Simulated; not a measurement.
One stationary structure of Ba. Calculation: r2SCAN (plane waves to 500 eV, PAW, scalar-relativistic).

```cif
data_Ba2
_chemical_formula_sum 'Ba2'
_space_group_name_H-M_alt 'P 1'
_space_group_IT_number 1
_cell_length_a 4.51922
_cell_length_b 4.51922
_cell_length_c 7.48910
_cell_angle_alpha 90.000
_cell_angle_beta 90.000
_cell_angle_gamma 120.000
loop_
_space_group_symop_operation_xyz
  'x, y, z'
loop_
_atom_site_label
_atom_site_type_symbol
_atom_site_fract_x
_atom_site_fract_y
_atom_site_fract_z
_atom_site_occupancy
Ba1 Ba 0.66667 0.33333 0.75000 1
Ba2 Ba 0.33333 0.66667 0.25000 1
```

**Question.** Find the space group and the Wyckoff positions (tolerance 0.01 Å).

**Answer.** Space group P6₃/mmc (No. 194); a = b = 4.5192 Å, c = 7.4891 Å, α = β = 90.00°, γ = 120.00°

| atom | site | symmetry | x | y | z |
|---|---|---|---|---|---|
| Ba | 2c | -6m2 | 0.3333 | 0.6667 | 0.2500 |

This is the hcp (Mg type).

| Item | Value |
|---|---|
| Volume per atom | 66.23 Å³ |
| Density | 3.44 g/cm³ |
| Band gap | zero (metallic) |
| Density of states at the Fermi level | about 1.5 states/eV/atom (0.05 eV Fermi–Dirac broadening, 12×12×6 k-mesh) |

The run was done without spin polarisation.

The run could not lose the symmetry of its start.

The relaxed structure has the type that Ba is known to take under pressure; here it was relaxed at zero pressure, from a generated start.
